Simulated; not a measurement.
## Y started on a Zn site next to Zn started on a Ga site in spinel ZnGa2O4, 56 atoms, charge 0

Theory: DFT, PBEsol, PAW, plane waves.

The input as it was run:

```yaml
crystal:
  lattice:
    - [8.340016, 0.000000, 0.000000]
    - [0.000000, 8.340016, 0.000000]
    - [0.000000, 0.000000, 8.340016]
  atoms:
    - { symbol: Y, position: [0.876846, 0.376251, 0.374673] }
    - { symbol: Ga, position: [0.503161, 0.002344, 0.002459] }
    - { symbol: Ga, position: [0.747781, 0.999848, 0.248149] }
    - { symbol: Ga, position: [0.002547, 0.500263, 0.999502] }
    - { symbol: Ga, position: [0.249020, 0.747731, 0.002657] }
    - { symbol: Ga, position: [0.998899, 0.001379, 0.499911] }
    - { symbol: Ga, position: [0.501940, 0.500639, 0.502644] }
    - { symbol: Ga, position: [0.247770, 0.253208, 0.503439] }
    - { symbol: Ga, position: [0.246346, 0.501230, 0.248247] }
    - { symbol: Ga, position: [0.503288, 0.250186, 0.251670] }
    - { symbol: Ga, position: [0.750269, 0.749796, 0.500079] }
    - { symbol: Ga, position: [0.249217, 0.997907, 0.746403] }
    - { symbol: Ga, position: [0.749568, 0.500605, 0.749432] }
    - { symbol: Ga, position: [0.002026, 0.751616, 0.254932] }
    - { symbol: Ga, position: [0.002913, 0.252220, 0.749087] }
    - { symbol: Ga, position: [0.496511, 0.751056, 0.752317] }
    - { symbol: O, position: [0.510652, 0.010712, 0.241721] }
    - { symbol: O, position: [0.737697, 0.240089, 0.240761] }
    - { symbol: O, position: [0.511016, 0.244063, 0.009490] }
    - { symbol: O, position: [0.747318, 0.011549, 0.012635] }
    - { symbol: O, position: [0.013789, 0.513112, 0.237380] }
    - { symbol: O, position: [0.238382, 0.737917, 0.243695] }
    - { symbol: O, position: [0.010044, 0.738055, 0.010740] }
    - { symbol: O, position: [0.240956, 0.512682, 0.015713] }
    - { symbol: O, position: [0.007106, 0.011670, 0.740701] }
    - { symbol: O, position: [0.241476, 0.242829, 0.738305] }
    - { symbol: O, position: [0.009723, 0.241695, 0.509809] }
    - { symbol: O, position: [0.237880, 0.013662, 0.517706] }
    - { symbol: O, position: [0.261336, 0.261513, 0.260535] }
    - { symbol: O, position: [0.488124, 0.486170, 0.263445] }
    - { symbol: O, position: [0.492152, 0.258423, 0.488838] }
    - { symbol: O, position: [0.263199, 0.489038, 0.488871] }
    - { symbol: O, position: [0.513390, 0.514233, 0.739712] }
    - { symbol: O, position: [0.739904, 0.737996, 0.739589] }
    - { symbol: O, position: [0.511559, 0.735601, 0.509821] }
    - { symbol: O, position: [0.742518, 0.515596, 0.512322] }
    - { symbol: O, position: [0.763109, 0.759278, 0.264872] }
    - { symbol: O, position: [0.987430, 0.992623, 0.262743] }
    - { symbol: O, position: [0.986841, 0.760110, 0.487116] }
    - { symbol: O, position: [0.760970, 0.987245, 0.489764] }
    - { symbol: O, position: [0.760107, 0.261079, 0.763152] }
    - { symbol: O, position: [0.986339, 0.488737, 0.762769] }
    - { symbol: O, position: [0.986813, 0.263375, 0.986607] }
    - { symbol: O, position: [0.758395, 0.485442, 0.992541] }
    - { symbol: O, position: [0.261546, 0.766107, 0.758266] }
    - { symbol: O, position: [0.488502, 0.986652, 0.760884] }
    - { symbol: O, position: [0.488772, 0.760923, 0.988120] }
    - { symbol: O, position: [0.269113, 0.990348, 0.988456] }
    - { symbol: Zn, position: [0.751985, 0.247768, 0.999722] }
    - { symbol: Zn, position: [0.373840, 0.874173, 0.375741] }
    - { symbol: Zn, position: [0.371484, 0.375911, 0.879806] }
    - { symbol: Zn, position: [0.119478, 0.124911, 0.118404] }
    - { symbol: Zn, position: [0.875927, 0.874977, 0.877019] }
    - { symbol: Zn, position: [0.628529, 0.622829, 0.128318] }
    - { symbol: Zn, position: [0.623880, 0.122679, 0.625391] }
    - { symbol: Zn, position: [0.119951, 0.625786, 0.624431] }
  symmetry: { detect: false }
kpoints:
  mp_grid: { grid: [1, 1, 1], shift: [0.25, 0.25, 0.25] }
hamiltonian:
  xc: pbesol
scf:
  occupations: { method: fermi_dirac, width: 0.01 }
relax:
  f_tol: 0.03
  max_steps: 80
  escape_saddle: false
  adjacent_minimum: "off"
output:
  forces: true
  eigenvalues: true
  populations: true
```

Command:

```sh
dft run in.yaml --threads 2 --pin off --max-ram 30400MiB --runs-dir r --events-out ev --progress --plain --backend cuda --devices 0, --max-vram 18GiB
```

Output (machine lines and repeated set-up lines are left out; […] marks rows cut from tables):

```
Pseudopotentials: kind: paw
Functional definition: PBEsol
  exchange = pbesol_x
  correlation = pbesol_c
Crystal: 56 atoms, lattice volume = 580.097 Å³
Basis set: ecut = 420 eV, 11363 PW (Γ), exchange–correlation on 120×120×120 points (8 copies of the dense FFT grid, shifted against one another)
Bands: 303, of which v1, the nominal top of the filled ones, is band 247 counted from 1 (246 counted from 0)
Symmetry: 1 space group operations
k-points: 1
Non-local potential: Y, projectors of the file, l = 0: 3, l = 1: 2, l = 2: 2, l = 3: 1
Non-local potential: Ga, projectors of the file, l = 0: 2, l = 1: 2, l = 2: 3, l = 3: 1
Non-local potential: O, projectors of the file, l = 0: 2, l = 1: 2, l = 2: 1
Non-local potential: Zn, projectors of the file, l = 0: 2, l = 1: 2, l = 2: 3, l = 3: 1
PAW form: soft (Blöchl's): semilocal exchange-correlation on the pseudo side does not see the compensation charge
PAW frozen core: Y, regenerated for the run's functional, and the local potential with it (the file was generated under x = pbe(κ = 0.804, μ = 0.2195149727645171), c = pbe(β = 0.06672455060314922))
PAW frozen core: Ga, regenerated for the run's functional, and the local potential with it (the file was generated under x = pbe(κ = 0.804, μ = 0.2195149727645171), c = pbe(β = 0.06672455060314922))
PAW frozen core: O, regenerated for the run's functional, and the local potential with it (the file was generated under x = pbe(κ = 0.804, μ = 0.2195149727645171), c = pbe(β = 0.06672455060314922))
PAW frozen core: Zn, regenerated for the run's functional, and the local potential with it (the file was generated under x = pbe(κ = 0.804, μ = 0.2195149727645171), c = pbe(β = 0.06672455060314922))
PAW one-centre angular grid: Y, 590 points (default); XC on 64 Gauss nodes
PAW one-centre angular grid: Ga, 590 points (default); XC on 64 Gauss nodes
PAW one-centre angular grid: O, 110 points (default); XC on 64 Gauss nodes
PAW one-centre angular grid: Zn, 590 points (default); XC on 64 Gauss nodes
Initial density: superposition of atomic densities (neutral atoms: chi_scale 0, normalization atom), corrected by the library's trained network
Initial wavefunctions: pseudopotential atomic-orbital guess
Functional: x = pbesol(κ = 0.804, μ = 0.12345679012345678), c = pbesol(β = 0.046)
SCF iter   1: F=—  HF=-104160.454562 eV  |F-HF|=—  |Δ(HF+E_count)|=         —  Δρ=1.72e-2  dr2=1.32e0  ethr=1.77e-3  ⟨swp⟩=6.0  Hψ=1067  notcnv=0  defer=39
preconditioner: auto → Resta (q_TF=auto, 2.656 Å⁻¹)  ε∞=5.4  [insulator: Δε(μ)=2.482 eV  Ē_g=16.331 eV  σ=0.010 eV  W_gap=1.00  n_scr=178 (ndim 8)  ℏωp=34.2 eV  f_vac=0.022  D(μ)=0.00/eV (n_scr^D=0)  ε∞_Penn≈5.4]
SCF iter   2: F=—  HF=-104160.079180 eV  |F-HF|=—  |Δ(HF+E_count)|=   3.75e-1  Δρ=2.43e-3  dr2=2.02e-2  ethr=2.66e-4  ⟨swp⟩=2.0  Hψ=480  notcnv=0  defer=52
SCF iter   3: F=—  HF=-104160.078948 eV  |F-HF|=—  |Δ(HF+E_count)|=   2.32e-4  Δρ=1.32e-3  dr2=7.45e-3  ethr=4.09e-6  ⟨swp⟩=2.0  Hψ=466  notcnv=0  defer=52
SCF iter   4: F=—  HF=-104160.079103 eV  |F-HF|=—  |Δ(HF+E_count)|=   1.54e-4  Δρ=5.92e-4  dr2=1.38e-3  ethr=1.51e-6  ⟨swp⟩=2.0  Hψ=466  notcnv=0  defer=52
SCF iter   5: F=—  HF=-104160.078524 eV  |F-HF|=—  |Δ(HF+E_count)|=   5.78e-4  Δρ=1.36e-4  dr2=1.28e-4  ethr=2.79e-7  ⟨swp⟩=2.0  Hψ=462  notcnv=0  defer=52
SCF iter   6: F=—  HF=-104160.078594 eV  |F-HF|=—  |Δ(HF+E_count)|=   6.99e-5  Δρ=1.29e-4  dr2=5.75e-5  ethr=2.60e-8  ⟨swp⟩=2.0  Hψ=468  notcnv=0  defer=52
SCF iter   7: F=-104160.078584 eV  HF=-104160.078583 eV  |F-HF|=6.45e-7  |Δ(HF+E_count)|=   1.14e-5  Δρ=1.73e-5  dr2=1.47e-6  ethr=4.55e-9  ⟨swp⟩=9.0  Hψ=1568  notcnv=0
SCF 1 converged in 7 iterations: F = -104160.078584 eV  dr2 = 1.47e-6
  greatest PAW one-centre occupation: 0.998 electrons in one spin orbital (limit 2), on the Ga atom at site 10 (counted from 0), in its partial waves of l = 2
relax step   1: F+E_penalty+E_count = -104160.07858360 eV  Δ(F+E_penalty+E_count) = +0.000e0 eV  max|allowed force component| = 2.394e0 eV/Å  Δτ_max = 0.0000 Å  (7 SCF iters, dr2 threshold 2.25e-5 eV, accepted)
Initial density: handed on by an earlier stage of this run
Initial wavefunctions: those handed on with the density
iter 1 solved again at ethr=1.15e-4 eV; its pass at ethr=3.10e-3 eV (dr2=5.67e-1 eV) is discarded
[…]
preconditioner: auto → Resta (q_TF=auto, 2.656 Å⁻¹)  ε∞=5.3  [insulator: Δε(μ)=2.883 eV  Ē_g=16.404 eV  σ=0.010 eV  W_gap=1.00  n_scr=178 (ndim 8)  ℏωp=34.2 eV  f_vac=0.018  D(μ)=0.00/eV (n_scr^D=0)  ε∞_Penn≈5.3]
[…]
SCF 2 converged in 7 iterations: F = -104161.748662 eV  dr2 = 1.16e-5
relax step   2: F+E_penalty+E_count = -104161.74866208 eV  Δ(F+E_penalty+E_count) = -1.670e0 eV  max|allowed force component| = 8.562e-1 eV/Å  Δτ_max = 0.1226 Å  (7 SCF iters, dr2 threshold 1.00e-4 eV, accepted)
[…]
preconditioner: auto → Resta (q_TF=auto, 2.656 Å⁻¹)  ε∞=5.4  [insulator: Δε(μ)=3.242 eV  Ē_g=16.372 eV  σ=0.010 eV  W_gap=1.00  n_scr=178 (ndim 8)  ℏωp=34.2 eV  f_vac=0.018  D(μ)=0.00/eV (n_scr^D=0)  ε∞_Penn≈5.4]
[…]
SCF 3 converged in 7 iterations: F = -104162.105903 eV  dr2 = 7.38e-6
  greatest PAW one-centre occupation: 0.998 electrons in one spin orbital (limit 2), on the Ga atom at site 4 (counted from 0), in its partial waves of l = 2
relax step   3: F+E_penalty+E_count = -104162.10590262 eV  Δ(F+E_penalty+E_count) = -3.572e-1 eV  max|allowed force component| = 2.407e-1 eV/Å  Δτ_max = 0.0989 Å  (7 SCF iters, dr2 threshold 4.58e-5 eV, accepted)
[…]
preconditioner: auto → Resta (q_TF=auto, 2.656 Å⁻¹)  ε∞=5.4  [insulator: Δε(μ)=3.299 eV  Ē_g=16.368 eV  σ=0.010 eV  W_gap=1.00  n_scr=178 (ndim 8)  ℏωp=34.2 eV  f_vac=0.018  D(μ)=0.00/eV (n_scr^D=0)  ε∞_Penn≈5.4]
[…]
SCF 4 converged in 6 iterations: F = -104162.125650 eV  dr2 = 4.20e-6
relax step   4: F+E_penalty+E_count = -104162.12565043 eV  Δ(F+E_penalty+E_count) = -1.975e-2 eV  max|allowed force component| = 1.054e-1 eV/Å  Δτ_max = 0.0714 Å  (6 SCF iters, dr2 threshold 4.58e-6 eV, accepted)
SCF iter   1: F=—  HF=-104162.131353 eV  |F-HF|=—  |Δ(HF+E_count)|=         —  Δρ=1.22e-3  dr2=3.75e-3  ethr=6.66e-6  ⟨swp⟩=3.0  Hψ=608  notcnv=0  defer=52
preconditioner: auto → Resta (q_TF=auto, 2.656 Å⁻¹)  ε∞=5.4  [insulator: Δε(μ)=3.302 eV  Ē_g=16.358 eV  σ=0.010 eV  W_gap=1.00  n_scr=178 (ndim 8)  ℏωp=34.2 eV  f_vac=0.018  D(μ)=0.00/eV (n_scr^D=0)  ε∞_Penn≈5.4]
SCF iter   2: F=—  HF=-104162.130093 eV  |F-HF|=—  |Δ(HF+E_count)|=   1.26e-3  Δρ=5.87e-4  dr2=8.47e-4  ethr=7.60e-7  ⟨swp⟩=2.0  Hψ=381  notcnv=0  defer=52
SCF iter   3: F=—  HF=-104162.130824 eV  |F-HF|=—  |Δ(HF+E_count)|=   7.30e-4  Δρ=1.62e-4  dr2=1.24e-4  ethr=1.71e-7  ⟨swp⟩=2.0  Hψ=497  notcnv=0  defer=52
SCF iter   4: F=—  HF=-104162.129813 eV  |F-HF|=—  |Δ(HF+E_count)|=   1.01e-3  Δρ=3.76e-5  dr2=1.38e-5  ethr=2.50e-8  ⟨swp⟩=2.0  Hψ=469  notcnv=0  defer=52
SCF iter   5: F=—  HF=-104162.131261 eV  |F-HF|=—  |Δ(HF+E_count)|=   1.45e-3  Δρ=2.20e-5  dr2=2.49e-6  ethr=2.79e-9  ⟨swp⟩=3.0  Hψ=469  notcnv=0  defer=52
SCF iter   6: F=—  HF=-104162.131260 eV  |F-HF|=—  |Δ(HF+E_count)|=   5.66e-7  Δρ=7.53e-6  dr2=3.56e-7  ethr=5.03e-10  ⟨swp⟩=2.0  Hψ=493  notcnv=0  defer=52
SCF iter   7: F=-104162.131260 eV  HF=-104162.131260 eV  |F-HF|=5.71e-8  |Δ(HF+E_count)|=   1.14e-9  Δρ=3.54e-6  dr2=6.93e-8  ethr=2.02e-11  ⟨swp⟩=10.0  Hψ=1289  notcnv=0
SCF 5 converged in 7 iterations: F = -104162.131260 eV  dr2 = 6.93e-8
relax step   5: F+E_penalty+E_count = -104162.13126042 eV  Δ(F+E_penalty+E_count) = -5.610e-3 eV  max|allowed force component| = 1.039e-2 eV/Å  Δτ_max = 0.0149 Å  (7 SCF iters, accepted)
SCF converged after 7 iterations
Free energy (F): -104162.131260 eV
Harris-Foulkes:  -104162.131260 eV  (|F-HF|=5.71e-8)
Internal energy: -104162.131260 eV  (E = F + TS)
E sigma→0 (E₀):  -104162.131260 eV
Fermi energy:    10.547387 eV
--- Per-component energies (eV) ---
  E_band       = 211.518946
  E_kinetic    = 8732.312871
  E_local      = -50572.815200  (includes V_loc(G=0)·N_el)
  E_nonlocal   = 13090.665675
  E_hartree    = 22140.253795
  E_xc         = -4597.758734
  E_vxc        = -4465.989308  (∫ρ·V_xc dr)
  E_paw        = -51408.325626  (= ΣΔE_a)
  E_vpaw       = -10853.234525  (= ΣTr[D̂ρ^β])
  E_aug_tail   = 0.075602  (compensation charges beyond the density's cutoff)
  E_ewald      = -41567.141138
  E_core_change = 20.601493  (= ΣΔE_core)
  E_smearing   = -0.000000  (= −TS)
  E_closure    = -0.000000  (closes the sum)
  Σ components = -104162.131260   (vs F -104162.131260, Δ=0.00e0)
--- Forces (eV/Å), atoms counted from 1 ---
  atom   1  Y      0.01038578     0.00759649     0.00166290
  atom   2  Ga     0.00113368    -0.00232659    -0.00193659
  atom   3  Ga     0.00197727     0.00303762    -0.00260531
  atom   4  Ga     0.00084384    -0.00111689     0.00723109
  atom   5  Ga    -0.00176750     0.00002086     0.00759167
  atom   6  Ga     0.00233808    -0.00150478    -0.00463960
  atom   7  Ga     0.00131442     0.00192125    -0.00363634
  atom   8  Ga    -0.00120598    -0.00239206    -0.00243799
  atom   9  Ga    -0.00316014     0.00162384    -0.00017317
  atom  10  Ga     0.00336370     0.00111454    -0.00173199
  atom  11  Ga     0.00433866     0.00230378    -0.00140661
  atom  12  Ga    -0.00083173     0.00204076    -0.00320458
  atom  13  Ga     0.00265186     0.00056544    -0.00078777
  atom  14  Ga    -0.00027421     0.00055826     0.00225862
  atom  15  Ga    -0.00052805    -0.00191468     0.00196459
  atom  16  Ga     0.00099287     0.00382565     0.00098054
  atom  17  O     -0.00198783     0.00006158    -0.00044331
  atom  18  O     -0.00056260    -0.00117033    -0.00424920
  atom  19  O     -0.00162722     0.00153186     0.00139238
  atom  20  O      0.00098502    -0.00034050     0.00319855
  atom  21  O     -0.00412382    -0.00431016     0.00401395
  atom  22  O     -0.00213654    -0.00244164    -0.00265088
  atom  23  O      0.00128922     0.00015495    -0.00086074
  atom  24  O     -0.00059242     0.00164338    -0.00016956
  atom  25  O     -0.00224292     0.00033632     0.00295265
  atom  26  O      0.00018869    -0.00089816     0.00049250
  atom  27  O     -0.00122733     0.00144913    -0.00238066
  atom  28  O      0.00026537    -0.00122253     0.00196241
  atom  29  O     -0.00175819     0.00246996    -0.00244554
  atom  30  O      0.00337984    -0.00297376    -0.00251469
  atom  31  O     -0.00269027     0.00104743    -0.00067441
  atom  32  O      0.00121127     0.00025061     0.00243319
  atom  33  O      0.00043206    -0.00337767     0.00113678
  atom  34  O     -0.00109240    -0.00033710    -0.00019913
  atom  35  O     -0.00148081    -0.00191194     0.00018320
  atom  36  O     -0.00274836     0.00338804    -0.00205242
  atom  37  O      0.00093613    -0.00358816    -0.00304336
  atom  38  O     -0.00224549     0.00306697    -0.00405313
  atom  39  O      0.00033911    -0.00085153     0.00363518
  atom  40  O     -0.00187828    -0.00217654    -0.00145977
  atom  41  O     -0.00034277     0.00263924     0.00120130
  atom  42  O     -0.00113147    -0.00201765     0.00117354
  atom  43  O     -0.00331018     0.00222639     0.00232855
  atom  44  O      0.00089207    -0.00372374     0.00259396
  atom  45  O     -0.00103723    -0.00084235    -0.00015557
  atom  46  O     -0.00175038    -0.00051303     0.00061841
  atom  47  O     -0.00026291    -0.00538383    -0.00340009
  atom  48  O     -0.00249020    -0.00015075    -0.00155066
  atom  49  Zn     0.00134947     0.00232126     0.00898752
  atom  50  Zn     0.00020892    -0.00174635    -0.00030618
  atom  51  Zn    -0.00039201    -0.00155247     0.00130372
  atom  52  Zn     0.00135830    -0.00177416     0.00117248
  atom  53  Zn     0.00151515     0.00053902     0.00019143
  atom  54  Zn     0.00016033     0.00069762     0.00045007
  atom  55  Zn     0.00122292    -0.00084307    -0.00551583
  atom  56  Zn     0.00184670     0.00495303    -0.00243850
  max |Σ_I F_I| component: 4.15e-5 eV/Å
--- Band table (eV) ---
  k-point 0: bands = ["-31.2005", "-12.1092", "-12.0691", "-12.0457", "-10.1526", "-9.7630", "-9.7533", "-9.6318", "-9.3186", "-9.2424", "-9.0903", "-8.9348", "-8.7692", "-8.7630", "-8.7399", "-8.6717", "-8.6572", "-8.6305", "-8.6258", "-8.6040", "-8.5898", "-8.5847", "-8.5529", "-8.5017", "-8.4897", "-8.4815", "-8.4678", "-8.4619", "-8.3795", "-8.2737", "-8.2563", "-8.2186", "-8.1888", "-8.1513", …
--- Relaxed structure (5 steps of the walk, 5 accepted, 0 SCFs on fresh bases) ---
  F+E_penalty+E_count = -104162.13126042 eV   max|allowed force component| = 1.039e-2 eV/Å
  atoms:
    - { symbol: Y, position: [0.8747607878634653, 0.37502121025965407, 0.377718651944235] }
    - { symbol: Ga, position: [0.5008919054988095, 0.0011962836809408506, 0.00043172027169631526] }
    - { symbol: Ga, position: [0.7465568898514413, 0.9950154394078945, 0.24660999006544798] }
    - { symbol: Ga, position: [0.0025790206268963586, 0.5028752190638971, 0.9934334165906308] }
    - { symbol: Ga, position: [0.2512734178131974, 0.7515138604548737, 2.6955732497854576e-5] }
    - { symbol: Ga, position: [1.0031908656523425, -0.006597381228887175, 0.504129231090534] }
    - { symbol: Ga, position: [0.4931303712977797, 0.5034618540200794, 0.5041008768040015] }
    - { symbol: Ga, position: [0.2565684456800661, 0.24658987609190444, 0.5039352558714135] }
    - { symbol: Ga, position: [0.2565066475994779, 0.5032811959862298, 0.2467934187867026] }
    - { symbol: Ga, position: [0.4947680597210434, 0.24681418739456876, 0.246589910237951] }
    - { symbol: Ga, position: [0.7462892885347927, 0.7567805790763856, 0.5039226318310664] }
    - { symbol: Ga, position: [0.25113145441211115, 1.0000994552394702, 0.7522742116411939] }
    - { symbol: Ga, position: [0.7467332911230584, 0.5020223866424226, 0.7580695726270441] }
    - { symbol: Ga, position: [0.0030518948161814235, 0.7567450306354284, 0.24679860026861297] }
    - { symbol: Ga, position: [0.0018130191948045825, 0.24706069064729075, 0.7580217869408113] }
    - { symbol: Ga, position: [0.49984478214725925, 0.7513709993366423, 0.7522525908137234] }
    - { symbol: O, position: [0.5077818957067254, 0.00802187738184506, 0.24025759541455247] }
    - { symbol: O, position: [0.7278372359639466, 0.22809273715140668, 0.24205041428898819] }
    - { symbol: O, position: [0.4995955356350344, 0.23548424476982577, 0.013696911502899492] }
    - { symbol: O, position: [0.7352082248984665, -0.00017562078527639545, 0.013697314643014998] }
    - { symbol: O, position: [0.019494418687754672, 0.5197415431073911, 0.23121786513043308] }
    - { symbol: O, position: [0.24039896218872392, 0.7406445683891992, 0.23906269425622648] }
    - { symbol: O, position: [0.014237313042488717, 0.7418644448683133, 0.010195511986226] }
    - { symbol: O, position: [0.24160598921951038, 0.5144940243536231, 0.010191915204646006] }
    - { symbol: O, position: [0.012176181683253939, 0.008621860795605072, 0.7415691620528942] }
    - { symbol: O, position: [0.24104484053412822, 0.2376109924955259, 0.7397636351744585] }
    - { symbol: O, position: [0.021543933625288784, 0.22902646966885987, 0.519010888774488] }
    - { symbol: O, position: [0.24069460675075385, 0.008491997467289703, 0.5136149644155564] }
    - { symbol: O, position: [0.2578166129576065, 0.26330279953192504, 0.2650195523333548] }
    - { symbol: O, position: [0.49170219238990587, 0.48931415487729135, 0.2631627693234649] }
    - { symbol: O, position: [0.48998803301477833, 0.2632473194002098, 0.4891807102165359] }
    - { symbol: O, position: [0.2579415333226431, 0.4886411671405629, 0.4879144876292787] }
    - { symbol: O, position: [0.5083441263006685, 0.5124392467396038, 0.7415712720864113] }
    - { symbol: O, position: [0.7373345336369568, 0.7412697077175523, 0.7397631521201787] }
    - { symbol: O, position: [0.5082167538476707, 0.7409680116642955, 0.5136091835425789] }
    - { symbol: O, position: [0.728762974452249, 0.5217385407662586, 0.5190337743565384] }
    - { symbol: O, position: [0.7630593845641409, 0.7580687134435923, 0.2650329218507601] }
    - { symbol: O, position: [0.9890464750801434, 0.9919625848980109, 0.2631783783795174] }
    - { symbol: O, position: [0.9883859378710745, 0.758201192178866, 0.48790827952629673] }
    - { symbol: O, position: [0.7630048380584848, 0.99022687164881, 0.48920856726900946] }
    - { symbol: O, position: [0.7665072392501605, 0.266725069584057, 0.745951944158957] }
    - { symbol: O, position: [0.989342261246215, 0.4896287993518667, 0.7565745393841246] }
    - { symbol: O, position: [0.9984615260688815, 0.2663697802456397, 0.9897493770559346] }
    - { symbol: O, position: [0.7660906890848621, 0.49872056367761003, 0.9897742999625195] }
    - { symbol: O, position: [0.26230100412996993, 0.7625449225787585, 0.7617799646727378] }
    - { symbol: O, position: [0.4890503227176941, 0.9892979863450916, 0.7616052565361026] }
    - { symbol: O, position: [0.4872921253427083, 0.7616529924169918, 0.9890286029324054] }
    - { symbol: O, position: [0.2613432394136996, 0.9875582961319745, 0.9890160704992013] }
    - { symbol: Zn, position: [0.7470414470242338, 0.2472311435464874, 0.9934904267636078] }
    - { symbol: Zn, position: [0.37432545879304796, 0.8746393178980518, 0.37605676383589237] }
    - { symbol: Zn, position: [0.37414703036634434, 0.37392792692263066, 0.8769109070142883] }
    - { symbol: Zn, position: [0.12822900481429292, 0.12506911632970977, 0.1227240661410518] }
    - { symbol: Zn, position: [0.8736295974311233, 0.8743937434604395, 0.8769006848712807] }
    - { symbol: Zn, position: [0.6247814891153389, 0.6285375775616958, 0.12273154347598145] }
    - { symbol: Zn, position: [0.624474385443635, 0.12474461166953929, 0.6274657669104426] }
    - { symbol: Zn, position: [0.12800450449266865, 0.6282448159000735, 0.6277310427896005] }
--- Löwdin populations: 56 sites ---
  site symbol       q [e]
     0      Y      9.8077
     1     Ga     12.1003
[…]
    54     Zn     10.5052
    55     Zn     10.5016
  spilling = 0.004783 (of n_electrons = 494.000000)
```

Absolute energies hang on the potentials; compare differences alone.

One k point and one spin start were run, so the state needn't be the lowest, and an added charge can sit in a band of the host.

Time: 17 s of wall time on one NVIDIA H100 with 2 processor threads, on a host shared with other runs; peak host memory 1.3 GiB.
